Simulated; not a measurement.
**Is this InGaN₂ stable against decomposition?**

Level of theory: DFT PBE, scalar-relativistic, plane waves, PAW. All cells share a 420 eV cutoff and Γ-centred k meshes spaced at most about 0.3 Å⁻¹ (2π included). No spin polarisation.

Energies over the elements count from the elements' standard structures at the same level (N₂ as a molecule), with no fitted energy shifts.

Temperature and zero-point effects are left out.

The competitors are the elements and 7 reference phases of this chemical system (from databases or known types: GaN, In3Ga, In3GaN4, InGa, InGa3N, InGa3N4, InN), relaxed at the same level; other known phases may be missing.

The candidate was reached from: In and Ga ordered on zinc blende sites.

```cif
data_structure
_symmetry_space_group_name_H-M 'P 1'
_symmetry_Int_Tables_number 1
_cell_length_a 5.9104
_cell_length_b 5.9104
_cell_length_c 5.9104
_cell_angle_alpha 33.351
_cell_angle_beta 33.351
_cell_angle_gamma 33.351
_cell_volume 55.57
loop_
_atom_site_label
_atom_site_type_symbol
_atom_site_fract_x
_atom_site_fract_y
_atom_site_fract_z
_atom_site_occupancy
In1 In 0.00044 0.00044 0.00044 1
Ga1 Ga 0.50098 0.50098 0.50098 1
N1 N 0.61711 0.61711 0.61711 1
N2 N 0.13148 0.13148 0.13148 1
```

The lowest competing mixture at this composition:

```json
{"phase": "In", "space group": "-", "source": "element", "share of atoms": "0.2500", "ΔE_f (eV/atom)": "-0.0017"}
{"phase": "N₂ gas", "space group": "-", "source": "element", "share of atoms": "0.2500", "ΔE_f (eV/atom)": "0.000"}
{"phase": "GaN", "space group": "P6_3mc (No. 186)", "source": "Materials Project", "share of atoms": "0.5000", "ΔE_f (eV/atom)": "-0.443"}
```

The lowest database cell of In (-0.0017) lies slightly below the reference, hence the non-zero entry.

Problem. What are the hull's energy here, the candidate's formation energy and its margin?

Solution. The hull lies at -0.222 eV/atom, the weighted sum of the last column. The candidate has -0.082 eV/atom, which is 140 meV/atom above it. The candidate matches no cell in the subsets of the Crystallography Open Database and the Materials Project at hand. At finite temperature the entropy of the gas favours decomposition further.
